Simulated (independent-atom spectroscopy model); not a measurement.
Simulated primary fluorescence of a thick homogeneous sample (Sherman equation, xraylib cascade cross sections); no secondary enhancement or detector response. Only a fixed set of main lines is modelled (Kα, Kβ; from Sc Lℓ, Lη, Lα, Lβ1-4,6,15, Lγ1-3; from Gd Mα and Mβ, which are rough), and Siegbahn partners within 80 eV are merged at their weighted mean. Lines under 1 keV or 0.3 % are left out. Conditions: 8.048 keV photons, incidence 45°, take-off 45° from the surface.

Q: Every element of the compound shows at least one peak. Which elements are present, and in what ratio?

| energy (keV) | relative intensity |
| --- | --- |
| 1.254 | 0.74 |
| 2.622 | 100.0 |
| 2.816 | 9.3 |
| 3.313 | 32.9 |
| 3.590 | 4.6 |

A: KMgCl₃. Assignments: 1.254 Mg Kα1,2, 2.622 Cl Kα1,2, 2.816 Cl Kβ1,3, 3.313 K Kα1,2, 3.590 K Kβ1,3. In a thick sample the intensity ratios also depend on absorption in the matrix, so the composition follows only by matching a full calculation.
